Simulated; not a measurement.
# SmHfBr: competing structures

Theory: DFT PBE, scalar-relativistic, plane waves, PAW, and for the lanthanide a 4f-in-core norm-conserving potential. All cells share a 690 eV cutoff and Γ-centred k meshes spaced at most about 0.3 Å⁻¹ (about 0.25 or finer for metals, 2π included). No spin polarisation.

Formation energies are uncorrected and refer to the elements' standard structures at the same level. The references include crystalline Br.

These are static total energies at zero pressure. The comparison covers the computed candidates alone. For metals, differences of a few meV/atom aren't resolved. These runs have no spin–orbit coupling, which can matter for Hf. A magnetic state wasn't ruled out in cells without spin, among them P-6m2 at 25.5 Å³/atom, P4/mmm at 27.0 Å³/atom, P4/mmm at 33.7 Å³/atom, P4/mmm at 36.4 Å³/atom, P-6m2 at 27.2 Å³/atom. The reference form of Br is held partly by dispersion forces, which this level lacks.

Invented guesses were relaxed alike, and ends that match in structure were merged. ΔE counts from the first row. Coordination counts Br atoms around Hf and Sm (those within 1.25 times the shortest such distance or 1.15 times the sum of covalent radii, 1.27 where that leaves under three; the shortest distance is added where it exceeds 1.18 times the sum of covalent radii). The ends were matched against large subsets of the Crystallography Open Database and the Materials Project, so a missing match doesn't prove that a structure is unreported.

| # | reached from | type and space group | atoms | Å³/atom | coordination | ΔE (meV/atom) | gap on mesh (eV) | in databases |
| --- | --- | --- | --- | --- | --- | --- | --- | --- |
| 1 | KZnSb type (P-6m2) | P-6m2 (No. 187) | 3 | 25.5 | Sm 6, Hf 3 | 0 | 0.00 | no match |
| 2 | random cell | P4/mmm (No. 123) | 3 | 27.0 | Sm 4, Hf 2 | 6 | 0.00 | no match |
| 3 | TiOF type (P4/mmm) | P4/mmm (No. 123) | 3 | 33.7 | Sm 8 from 4.1 Å, Hf 2 | 236 | 0.00 | no match |
| 4 | random cell | P4/mmm (No. 123) | 3 | 36.4 | Sm 2, Hf 8 from 4.2 Å | 463 | 0.00 | no match |
| 5 | BaAlGe type (P-6m2) | P-6m2 (No. 187) | 3 | 27.2 | Sm 6, Hf 6 from 3.5 Å | 490 | 0.00 | no match |

The first two are tied within the noise. The first: Space group P-6m2 (No. 187), hexagonal, a = 5.043 Å, c = 3.479 Å. Sm has 6 Br at 3.39 Å, 6 Hf at 3.39 Å and 2 Sm at 3.48 Å; around Hf lie 3 Br at 2.91 Å, 6 Sm at 3.39 Å and 2 Hf at 3.48 Å; Br is surrounded by 3 Hf at 2.91 Å, 6 Sm at 3.39 Å and 2 Br at 3.48 Å. Its energy over the elements is +0.05 eV/atom. The separate elements lie lower, so it is unstable against them. An observed structure of this formula, if there is one, may be missing.

```
Sm Hf Br
1.0
     5.04346    0.00000    0.00000
    -2.52173    4.36777    0.00000
     0.00000    0.00000    3.47924
Sm Hf Br
1 1 1
Cartesian
  0.0000 0.0000 0.0000
  0.0000 2.9118 1.7396
  2.5217 1.4559 1.7396
```

The second: Space group P4/mmm (No. 123), tetragonal, a = 3.968 Å, c = 5.147 Å. Sm has 4 Br at 2.81 Å, 8 Hf at 3.81 Å and 4 Sm at 3.97 Å; Hf is surrounded by 2 Br at 2.57 Å, 8 Sm at 3.81 Å and 4 Hf at 3.97 Å; Br is surrounded by 2 Hf at 2.57 Å and 4 Sm at 2.81 Å. Counting Br atoms around Hf and Sm, the first has Sm 6, Hf 3 and the second has Sm 4, Hf 2. Cells relaxed within their symmetry can be saddle points. Some candidate types were left out of the draw beforehand, so a known form may be missing.

The lanthanide is trivalent by construction, without f bands, f moments or other valences. The reference runs of the other elements, and any phases without the lanthanide, used 420 eV, which shifts energies against them by under 10 meV/atom. The lanthanide's reference is the lowest of its hcp, dhcp and fcc cells.
